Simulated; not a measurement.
CaO:
```cif
data_CaO
_chemical_formula_sum 'Ca1 O1'
_space_group_name_H-M_alt 'P 1'
_space_group_IT_number 1
_cell_length_a 3.37090
_cell_length_b 3.37090
_cell_length_c 3.37090
_cell_angle_alpha 60.000
_cell_angle_beta 60.000
_cell_angle_gamma 60.000
loop_
_space_group_symop_operation_xyz
  'x, y, z'
loop_
_atom_site_label
_atom_site_type_symbol
_atom_site_fract_x
_atom_site_fract_y
_atom_site_fract_z
_atom_site_occupancy
Ca1 Ca 0.00000 0.00000 0.00000 1
O1 O 0.50000 0.50000 0.50000 1
```

A property workflow with PBEsol in a plane-wave PAW code, all on one shared machine, so costs are rough. They are CPU times relative to one bare SCF run on the 10×10×10 mesh.

```csv
step,"k-mesh, cutoff",relative cost
first relaxation (coarse mesh),"9×9×9, 420 eV",5
final relaxation,"10×10×10, 420 eV",2
"SCF, bands and DOS","10×10×10, 420 eV",5
effective masses,"10×10×10, 420 eV",1
optical spectrum (independent particles),"9×9×9, 420 eV",10
HSE06 SCF and levels,"7×7×7, 420 eV",40
elastic tensor (finite strains),"10×10×10, 420 eV",10
ε∞ and Born charges (DFPT),"10×10×10, 420 eV",7
six volumes for the equation of state,"10×10×10, 420 eV",6
```

What the dearer levels buy for the gap:

```tsv
level	k-mesh, cutoff	gap (eV)	cost per irreducible k-point (with the extra band points)
PBEsol	10×10×10, 420 eV	3.54	1
HSE06	7×7×7, 420 eV	5.31	100
```

Two routes to the bulk modulus. The equation of state gives 115 GPa at cost 6; the elastic tensor gives K_Reuss = 116 GPa at cost 10, with the shear constants besides. The costs lie within a factor of two. The moduli agree within about 1 %.

Two routes to ε∞ (mean of the diagonal, meshes as listed). Independent particles give 4.02 at cost 10; DFPT with local fields gives 3.86 at cost 7 (that run also yields Born charges); measured 3.30.

Space group Fm-3m (rock salt). The cell was relaxed with PBEsol under the symmetry of its start.

Potentials: the later of the program's two PAW sets.
